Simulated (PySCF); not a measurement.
## Data sheet of C4H8OS (SMILES C[C@H]1O[C@H](C)S1)

```csv
quantity,value,level,conditions
dipole moment,0.30 D,"M06-2X/def2-TZVP, PySCF",[1]
dipole moment,0.39 D,"PBE/def2-TZVP, PySCF",[1]
highest occupied level,-7.79 eV,"M06-2X/def2-TZVP, PySCF",[1]
highest occupied level,-5.30 eV,"PBE/def2-TZVP, PySCF",[1]
mean static polarisability,69.7 bohr³,"M06-2X/def2-TZVP, PySCF",[1]
mean static polarisability,72.9 bohr³,"PBE/def2-TZVP, PySCF",[1]
orbital gap,8.31 eV,"M06-2X/def2-TZVP, PySCF",[1]
orbital gap,3.88 eV,"PBE/def2-TZVP, PySCF",[1]
```

[1] gas phase, geometry B3LYP-D3(BJ)/def2-SVP.

Read each number with its level of theory.
